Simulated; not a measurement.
Relaxed-ion elastic tensor of SiGe in space group R-3m (No. 166; Ge on 3a, Si on 3b) in GPa (Voigt order), the unnamed program at the PBEsol level (PAW); density 5.04 g/cm³, 16.59 Å³ per atom.

|  | 1 | 2 | 3 | 4 | 5 | 6 |
|---|---|---|---|---|---|---|
| 1 | 95.9 | 75.2 | 68.3 | -11.7 | 0.0 | 0.0 |
| 2 | 75.2 | 95.9 | 68.3 | 11.7 | 0.0 | 0.0 |
| 3 | 68.3 | 68.3 | 106 | 0.0 | 0.0 | 0.0 |
| 4 | -11.7 | 11.7 | 0.0 | 1.7 | 0.0 | 0.0 |
| 5 | 0.0 | 0.0 | 0.0 | 0.0 | 1.7 | -11.7 |
| 6 | 0.0 | 0.0 | 0.0 | 0.0 | -11.7 | 10.3 |

Question: Is the crystal mechanically stable?

Answer: No: the smallest eigenvalue of C is -7.8 GPa.

The start of the workflow was typed in or built on a structure type; neither database checked (COD, Materials Project) lists it. Whether it is the stable phase at ambient conditions was not checked. The PBEsol relaxation kept the symmetry of its start. At this level the phase is mechanically unstable. Its formation energy is positive at this level, so the cell may be metastable or incomplete. As this level gives no gap, shear constants depend on the k-mesh and smearing (Fermi–Dirac, 0.1 eV here). On the denser mesh and wider smearing of the elastic run this cell carries a stress of 0.3 GPa.

Potentials: the earlier of the program's two PAW sets. The files were generated under PBE; for other functionals the program regenerates the frozen cores, and for LDA and PBEsol the local potential too.
